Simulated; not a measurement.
Input file for the program:

Input:
```yaml
crystal:
  lattice:
    - [-2.7977332097, 2.7977332097, 5.5999900416]
    - [2.7977332097, -2.7977332097, 5.5999900416]
    - [2.7977332097, 2.7977332097, -5.5999900416]
  atoms:
    - { symbol: Sn, position: [0.5, 0.5, 0.0] }
    - { symbol: Se, position: [0.6249704046, 0.6249704046, 0.5229906782] }
    - { symbol: Se, position: [0.3750295954, 0.8980202736, 0.0] }
    - { symbol: Se, position: [0.1019797264, 0.1019797264, 0.4770093218] }
    - { symbol: Se, position: [0.8980202736, 0.3750295954, 0.0] }
    - { symbol: Cu, position: [0.75, 0.25, 0.5] }
    - { symbol: Cu, position: [0.25, 0.75, 0.5] }
    - { symbol: Zn, position: [0.0, 0.0, 0.0] }
kpoints:
  mp_grid: { grid: [10, 10, 10] }
basis: { xc_grid: 2 }
hamiltonian:
  xc: lda
  pseudopotentials: { kind: paw }
scf:
  occupations: { method: gaussian, width: 0.05 }
relax:
  f_tol: 0.002
  max_steps: 60
  cell: { stress_tol: 0.008 }
output: { eigenvalues: true }
```

Output (shortened):

```
Pseudopotential: Sn, paw, valence charge 14
Pseudopotential: Se, paw, valence charge 16
Pseudopotential: Cu, paw, valence charge 19
Pseudopotential: Zn, paw, valence charge 12
Functional definition: SPW92
Crystal: 8 atoms, lattice volume = 175.331 Å³
Basis set: ecut = 420 eV, 3467 PW (Γ), exchange–correlation on 96×96×96 points (8 copies of the dense FFT grid, shifted against one another)
Bands: 77, of which v1, the nominal top of the filled ones, is band 64 counted from 1 (63 counted from 0)
Symmetry: 8 space group operations
Space group: I-42m (ITA 121), of the structure as read, at distance tolerance 5.6e-5 Å
k-points: 102 of 1000 (time reversal used)
SCF iter   1: F=—  HF=-43773.110778 eV  |F-HF|=—  |Δ(HF+E_count)|=         —  Δρ=8.88e-3  dr2=6.22e-2  ethr=1.77e-3  ⟨swp⟩=6.0  Hψ=28615  notcnv=0  defer=95
preconditioner: auto → Kerker (q_TF=auto, 2.589 Å⁻¹)
SCF iter   2: F=—  HF=-43773.106791 eV  |F-HF|=—  |Δ(HF+E_count)|=   3.99e-3  Δρ=6.46e-3  dr2=5.50e-2  ethr=4.86e-5  ⟨swp⟩=2.0  Hψ=16199  notcnv=0  defer=736
SCF iter   3: F=—  HF=-43773.095074 eV  |F-HF|=—  |Δ(HF+E_count)|=   1.17e-2  Δρ=2.80e-3  dr2=6.76e-3  ethr=4.30e-5  ⟨swp⟩=2.0  Hψ=13849  notcnv=0  defer=736
SCF iter   4: F=—  HF=-43773.093417 eV  |F-HF|=—  |Δ(HF+E_count)|=   1.66e-3  Δρ=7.75e-4  dr2=7.71e-4  ethr=5.28e-6  ⟨swp⟩=2.0  Hψ=10758  notcnv=0  defer=736
SCF iter   5: F=—  HF=-43773.093254 eV  |F-HF|=—  |Δ(HF+E_count)|=   1.63e-4  Δρ=2.87e-4  dr2=1.38e-4  ethr=6.02e-7  ⟨swp⟩=2.0  Hψ=8907  notcnv=0  defer=736
SCF iter   6: F=—  HF=-43773.093228 eV  |F-HF|=—  |Δ(HF+E_count)|=   2.65e-5  Δρ=1.08e-4  dr2=2.81e-5  ethr=1.08e-7  ⟨swp⟩=2.0  Hψ=9141  notcnv=0  defer=736
SCF iter   7: F=—  HF=-43773.093167 eV  |F-HF|=—  |Δ(HF+E_count)|=   6.04e-5  Δρ=5.39e-5  dr2=8.09e-6  ethr=2.20e-8  ⟨swp⟩=1.7  Hψ=9870  notcnv=0  defer=736
SCF iter   8: F=—  HF=-43773.093167 eV  |F-HF|=—  |Δ(HF+E_count)|=   1.80e-7  Δρ=1.78e-5  dr2=1.06e-6  ethr=6.32e-9  ⟨swp⟩=2.9  Hψ=12330  notcnv=0  defer=736
SCF iter  10: F=-43773.093167 eV  HF=-43773.093167 eV  |F-HF|=1.42e-7  |Δ(HF+E_count)|=   8.02e-8  Δρ=7.30e-6  dr2=7.54e-8  ethr=7.81e-11  ⟨swp⟩=8.8  Hψ=43354  notcnv=0
SCF 1 converged in 10 iterations: F = -43773.093167 eV  dr2 = 7.54e-8
relax step   1: F+E_penalty+E_count = -43773.09316687 eV  Δ(F+E_penalty+E_count) = +0.000e0 eV  max|allowed force component| = 7.383e-3 eV/Å  Δτ_max = 0.0000 Å  P = -0.028 GPa  Ω = 175.331 Å³  (10 SCF iters, dr2 threshold 1.00e-7 eV, accepted)
Crystal: 8 atoms, lattice volume = 175.249 Å³
iter 1 solved again at ethr=1.09e-8 eV; its pass at ethr=3.10e-3 eV (dr2=1.39e-5 eV) is discarded
SCF iter   1: F=—  HF=-43773.093329 eV  |F-HF|=—  |Δ(HF+E_count)|=         —  Δρ=9.47e-5  dr2=1.09e-5  ethr=1.09e-8  ⟨swp⟩=3.0  Hψ=34694  notcnv=0
preconditioner: auto → Kerker (q_TF=auto, 2.589 Å⁻¹)
SCF iter   2: F=—  HF=-43773.093264 eV  |F-HF|=—  |Δ(HF+E_count)|=   6.52e-5  Δρ=6.12e-5  dr2=3.63e-6  ethr=8.54e-9  ⟨swp⟩=2.0  Hψ=9503  notcnv=0
SCF iter   3: F=—  HF=-43773.093264 eV  |F-HF|=—  |Δ(HF+E_count)|=   1.19e-7  Δρ=5.54e-5  dr2=4.26e-6  ethr=2.83e-9  ⟨swp⟩=2.0  Hψ=14384  notcnv=0
SCF iter   4: F=—  HF=-43773.093263 eV  |F-HF|=—  |Δ(HF+E_count)|=   6.86e-7  Δρ=1.03e-5  dr2=1.96e-7  ethr=2.83e-9  ⟨swp⟩=2.0  Hψ=9603  notcnv=0
SCF iter   5: F=—  HF=-43773.093263 eV  |F-HF|=—  |Δ(HF+E_count)|=   9.01e-9  Δρ=5.84e-6  dr2=5.85e-8  ethr=1.53e-10  ⟨swp⟩=2.1  Hψ=9738  notcnv=0
SCF iter   6: F=-43773.093263 eV  HF=-43773.093263 eV  |F-HF|=9.36e-9  |Δ(HF+E_count)|=   1.37e-8  Δρ=2.53e-6  dr2=1.14e-8  ethr=1.06e-11  ⟨swp⟩=3.5  Hψ=31105  notcnv=0
SCF 2 converged in 6 iterations: F = -43773.093263 eV  dr2 = 1.14e-8
relax step   2: F+E_penalty+E_count = -43773.09326287 eV  Δ(F+E_penalty+E_count) = -9.601e-5 eV  max|allowed force component| = 4.500e-3 eV/Å  Δτ_max = 0.0013 Å  P = +0.014 GPa  Ω = 175.249 Å³  energy of the carried Pulay correction = +2.610e-5 eV  (6 SCF …
Crystal: 8 atoms, lattice volume = 175.277 Å³
iter 1 solved again at ethr=2.08e-9 eV; its pass at ethr=3.10e-3 eV (dr2=2.67e-6 eV) is discarded
SCF iter   1: F=—  HF=-43773.093265 eV  |F-HF|=—  |Δ(HF+E_count)|=         —  Δρ=4.01e-5  dr2=2.27e-6  ethr=2.08e-9  ⟨swp⟩=3.0  Hψ=31674  notcnv=0
preconditioner: auto → Kerker (q_TF=auto, 2.589 Å⁻¹)
SCF iter   2: F=—  HF=-43773.093265 eV  |F-HF|=—  |Δ(HF+E_count)|=   2.77e-7  Δρ=2.37e-5  dr2=7.05e-7  ethr=1.77e-9  ⟨swp⟩=2.0  Hψ=9387  notcnv=0
SCF iter   3: F=—  HF=-43773.093265 eV  |F-HF|=—  |Δ(HF+E_count)|=   6.00e-8  Δρ=2.23e-5  dr2=7.77e-7  ethr=5.51e-10  ⟨swp⟩=2.0  Hψ=14384  notcnv=0
SCF iter   4: F=—  HF=-43773.093265 eV  |F-HF|=—  |Δ(HF+E_count)|=   1.16e-7  Δρ=4.54e-6  dr2=6.20e-8  ethr=5.51e-10  ⟨swp⟩=2.0  Hψ=9528  notcnv=0
SCF iter   5: F=—  HF=-43773.093265 eV  |F-HF|=—  |Δ(HF+E_count)|=   1.59e-9  Δρ=3.04e-6  dr2=2.57e-8  ethr=4.85e-11  ⟨swp⟩=2.0  Hψ=9277  notcnv=0
SCF iter   6: F=—  HF=-43773.093265 eV  |F-HF|=—  |Δ(HF+E_count)|=   7.12e-9  Δρ=9.81e-7  dr2=4.58e-9  ethr=2.00e-11  ⟨swp⟩=2.0  Hψ=9442  notcnv=0
SCF iter   7: F=—  HF=-43773.093265 eV  |F-HF|=—  |Δ(HF+E_count)|=  1.24e-10  Δρ=7.63e-7  dr2=1.54e-9  ethr=3.58e-12  ⟨swp⟩=2.0  Hψ=10622  notcnv=0
SCF iter   8: F=-43773.093265 eV  HF=-43773.093265 eV  |F-HF|=3.06e-10  |Δ(HF+E_count)|=  1.02e-10  Δρ=4.60e-7  dr2=3.80e-10  ethr=1.00e-12  ⟨swp⟩=4.9  Hψ=27525  notcnv=0
SCF 3 converged in 8 iterations: F = -43773.093265 eV  dr2 = 3.80e-10
relax step   3: F+E_penalty+E_count = -43773.09326455 eV  Δ(F+E_penalty+E_count) = -1.671e-6 eV  max|allowed force component| = 8.222e-4 eV/Å  Δτ_max = 0.0005 Å  P = +0.002 GPa  Ω = 175.277 Å³  energy of the carried Pulay correction = +1.711e-5 eV  (8 SCF …
Crystal: 8 atoms, lattice volume = 175.277 Å³
iter 1 solved again at ethr=6.48e-8 eV; its pass at ethr=3.10e-3 eV (dr2=8.29e-5 eV) is discarded
SCF iter   1: F=—  HF=-43773.093271 eV  |F-HF|=—  |Δ(HF+E_count)|=         —  Δρ=1.32e-4  dr2=6.30e-7  ethr=6.48e-8  ⟨swp⟩=3.9  Hψ=52828  notcnv=0
preconditioner: auto → Kerker (q_TF=auto, 2.589 Å⁻¹)
SCF iter   2: F=—  HF=-43773.093235 eV  |F-HF|=—  |Δ(HF+E_count)|=   3.61e-5  Δρ=6.71e-5  dr2=1.63e-7  ethr=4.92e-10  ⟨swp⟩=2.0  Hψ=9559  notcnv=0
SCF iter   3: F=—  HF=-43773.093243 eV  |F-HF|=—  |Δ(HF+E_count)|=   8.80e-6  Δρ=2.44e-6  dr2=6.12e-9  ethr=1.27e-10  ⟨swp⟩=2.0  Hψ=8336  notcnv=0
SCF iter   4: F=—  HF=-43773.093243 eV  |F-HF|=—  |Δ(HF+E_count)|=   2.84e-9  Δρ=5.31e-7  dr2=2.93e-10  ethr=4.78e-12  ⟨swp⟩=2.0  Hψ=13831  notcnv=0
SCF iter   5: F=—  HF=-43773.093243 eV  |F-HF|=—  |Δ(HF+E_count)|=  8.73e-11  Δρ=1.10e-7  dr2=3.36e-11  ethr=1.00e-12  ⟨swp⟩=2.0  Hψ=8599  notcnv=0
SCF iter   6: F=—  HF=-43773.093243 eV  |F-HF|=—  |Δ(HF+E_count)|=  1.46e-11  Δρ=6.42e-8  dr2=1.83e-11  ethr=1.00e-12  ⟨swp⟩=1.0  Hψ=7854  notcnv=0
SCF iter   7: F=—  HF=-43773.093243 eV  |F-HF|=—  |Δ(HF+E_count)|=    0.00e0  Δρ=4.35e-8  dr2=7.35e-12  ethr=1.00e-12  ⟨swp⟩=1.0  Hψ=7854  notcnv=0
SCF iter   8: F=-43773.093243 eV  HF=-43773.093243 eV  |F-HF|=0.00e0  |Δ(HF+E_count)|=    0.00e0  Δρ=2.25e-8  dr2=9.40e-13  ethr=1.00e-12  ⟨swp⟩=4.1  Hψ=35598  notcnv=0
SCF 4 converged in 8 iterations: F = -43773.093243 eV  dr2 = 9.40e-13
relax step   4: F+E_penalty+E_count = -43773.09324331 eV  Δ(F+E_penalty+E_count) = +2.124e-5 eV  max|allowed force component| = 8.173e-4 eV/Å  Δτ_max = 0.0000 Å  P = +0.002 GPa  Ω = 175.277 Å³  stress off target by 2.45e-3 GPa  SCF on the basis re-selected at …
basis re-selected at this cell: Δ(F+E_penalty+E_count) = +2.124e-5 eV, ΔP = +0.000 GPa vs the last step
the relaxation is at rest under the 8 symmetry operations that the run kept from its start: a minimum is not shown …
SCF converged after 8 iterations
Free energy (F): -43773.093243 eV
Harris-Foulkes:  -43773.093243 eV  (|F-HF|=0.00e0)
Internal energy: -43773.092997 eV  (E = F + TS)
E sigma→0 (E₀):  -43773.093120 eV
Entropy (-TS):   -0.000247 eV (-0.031 meV/atom)
Fermi energy:    9.153559 eV
--- Per-component energies (eV) ---
  E_band       = -2584.902573
  E_kinetic    = 1401.808014
  E_local      = -23957.503919  (includes V_loc(G=0)·N_el)
  E_nonlocal   = -964.263413
  E_hartree    = 11269.754489
  E_xc         = -1106.876247
  E_vxc        = -777.175032  (∫ρ·V_xc dr)
  E_paw        = -16259.113469  (= ΣΔE_a)
  E_vpaw       = -827.274993  (= ΣTr[D̂ρ^β])
  E_aug_tail   = -0.002318  (compensation charges beyond the density's cutoff)
  E_ewald      = -14168.646944
  E_core_change = 11.750809  (= ΣΔE_core)
  E_smearing   = -0.000247  (= −TS)
  E_closure    = 0.000000  (closes the sum)
  Σ components = -43773.093243   (vs F -43773.093243, Δ=0.00e0)
  [band-id]    e_kinetic+e_local+e_nonlocal+2·e_hartree+e_vxc+e_vpaw+e_augmentation_tail = -2584.902682   (vs E_band -2584.902573, Δ=-1.09e-4)
--- Forces (eV/Å), atoms counted from 1 ---
  atom   1  Sn     0.00000000     0.00000000     0.00000000
  atom   2  Se     0.00002647     0.00002647    -0.00081725
  atom   3  Se     0.00002647    -0.00002647     0.00081725
  atom   4  Se    -0.00002647    -0.00002647    -0.00081725
  atom   5  Se    -0.00002647     0.00002647     0.00081725
  atom   6  Cu     0.00000000     0.00000000     0.00000000
  atom   7  Cu     0.00000000     0.00000000     0.00000000
  atom   8  Zn     0.00000000     0.00000000     0.00000000
  max |Σ_I F_I| component: 6.65e-17 eV/Å
--- Stress (GPa, compression-positive) ---
        0.002450       0.000000       0.000000
        0.000000       0.002450       0.000000
        0.000000       0.000000      -0.000050
  P = ⅓ Tr σ = 0.0016 GPa (0.016 kbar)
--- Band table (eV; the first three rows and the last of 102) ---
  k-point 0: bands = ["-102.1646", "-102.1646", "-60.0281", "-60.0281", "-60.0279", "-60.0279", "-59.9516", "-59.9516", "-39.1614", "-39.1613", "-39.1611", "-39.1611", "-39.1369", "-39.1368", "-39.1365", "-39.1365", "-39.1096", "-39.1095", "-39.1095", …
  k-point 1: bands = ["-102.1646", "-102.1646", "-60.0281", "-60.0280", "-60.0279", "-60.0279", "-59.9516", "-59.9516", "-39.1614", "-39.1613", "-39.1611", "-39.1611", "-39.1369", "-39.1368", "-39.1366", "-39.1365", "-39.1096", "-39.1095", "-39.1095", …
  k-point 2: bands = ["-102.1646", "-102.1646", "-60.0281", "-60.0280", "-60.0280", "-60.0279", "-59.9516", "-59.9516", "-39.1614", "-39.1613", "-39.1612", "-39.1611", "-39.1369", "-39.1368", "-39.1366", "-39.1365", "-39.1096", "-39.1095", "-39.1095", …
  k-point 101: bands = ["-102.1646", "-102.1645", "-60.0281", "-60.0281", "-60.0279", "-60.0279", "-59.9516", "-59.9516", "-39.1616", "-39.1611", "-39.1611", "-39.1611", "-39.1370", "-39.1368", "-39.1365", "-39.1365", "-39.1096", "-39.1095", "-39.1095", …
--- Relaxed structure (3 steps of the walk, 3 accepted, 1 SCFs on fresh bases) ---
  F+E_penalty+E_count = -43773.09324331 eV   max|allowed force component| = 8.173e-4 eV/Å   (the final SCF, on the basis selected at the relaxed cell)
  cell:  # Å, volume = 175.2774 Å³
    - [-2.7992517054582513, 2.7992517054582513, 5.592192767729013]
    - [2.7992517054582513, -2.7992517054582513, 5.592192767729013]
    - [2.7992517054582513, 2.7992517054582513, -5.592192767729013]
  atoms:
    - { symbol: Sn, position: [0.49999999999999994, 0.49999999999999994, 0.0] }
    - { symbol: Se, position: [0.6248116851714238, 0.6248116851714238, 0.5226780384627367] }
    - { symbol: Se, position: [0.3751883148285762, 0.8978663532913129, 0.0] }
    - { symbol: Se, position: [0.10213364670868702, 0.10213364670868702, 0.4773219615372631] }
    - { symbol: Se, position: [0.8978663532913129, 0.3751883148285762, 0.0] }
    - { symbol: Cu, position: [0.7499999999999999, 0.25, 0.49999999999999994] }
    - { symbol: Cu, position: [0.25, 0.7499999999999999, 0.49999999999999994] }
    - { symbol: Zn, position: [0.0, 0.0, 0.0] }
```

Cost: about 10 core-minutes (a rough figure) on shared cores.

The workflow started from an entry of the Crystallography Open Database (COD). It is not the phase usual at ambient conditions (space group No. 82). Symmetry was held in the LDA relaxation; its stability against distortions is not shown here. No spin polarisation was allowed. Scalar-relativistic: spin–orbit coupling is off unless named, which matters more the heavier the elements.

Potentials: the later of the program's two PAW sets.

The program is a plane-wave DFT code.
